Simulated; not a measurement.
The relaxed structure here is a generated cell of AlOs: the first start was made by a random draw of sites in a space group, and the end was not matched to a known phase here, so it may be hypothetical.

The end point of a relaxation of AlOs. Space group P4/mmm (No. 123). These are PBEsol (plane waves to 420 eV, PAW, scalar-relativistic) values and carry that method's errors.

```xyz
4
Lattice="4.6515 0.0000 0.0000 0.0000 4.6515 0.0000 0.0000 0.0000 2.7861" Properties=species:S:1:pos:R:3 pbc="T T T"
Al     2.3257     2.3257     0.0000
Al     0.0000     0.0000     1.3931
Os     0.0000     2.3257     1.3931
Os     2.3257     0.0000     1.3931
```

For AlOs, the volume per atom is 15.07 Å³. The density comes out as 11.97 g/cm³, the band gap is no gap (metallic) and the density of states at the Fermi level is about 0.74 states/eV/atom (0.05 eV Fermi–Dirac broadening, 10×10×17 k-mesh). The shortest distances comes out as Al–Os 2.33 Å; Al–Al 2.79 Å; Os–Os 2.79 Å and the k-mesh comes out as 10×10×17.

No spin polarisation in the result.

The run could not lose the symmetry of its start, so the end can be a saddle point.
